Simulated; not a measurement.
## MnF: forces and stress

System: MnF in a generated model structure, strained or displaced out of its symmetry, 2 atoms, 12.18 Å³ an atom.

```
Mn F
1.0
     2.59112    0.06506   -0.11158
    -1.23921    2.18722    0.10591
    -0.18221    0.09451    4.24653
Mn F
1 1
Direct
  0.61842 0.67045 0.88057
  0.83262 0.07210 0.56975
```

DFT with all electrons, full-potential LAPW; PBE, scalar-relativistic, point nuclei, basis target 0.25 meV an atom. Sampling: 4×4×2 (shift 0.5, 0.5, 0.5) k-points, Fermi–Dirac smearing of 0.15 eV. Collinear spin, started from 1, 0 μB on the atoms as listed. The k mesh is very coarse, so the numbers hold for this mesh alone. A lower state of the open shells, or another order of moments, may exist. Atoms are numbered as listed.

Q: What forces and stress does this run give? Where do the moments end?

A: 
Forces in eV/Å:
```
Mn1 -0.361 -4.219  8.216
F2   0.361  4.219 -8.216
```

Pressure 41.08 GPa; stress xx yy zz yz xz xy (GPa, compression positive): 11.16 38.55 73.51 -36.30 -3.69 0.18.

Absolute spin moment 2.53 μB a cell, net 2.46; in the spheres Mn1 2.02, F2 0.09.

Time and hardware: the PBE single point behind this (2 atoms in its input) needed 21 s of wall time on one thread (processor not recorded). Command: `dft run in.yaml --backend cpu --pin off --plain --threads 1 --events-out e.ndjson --runs-dir o`. The host was shared with other jobs. The program was a development build.
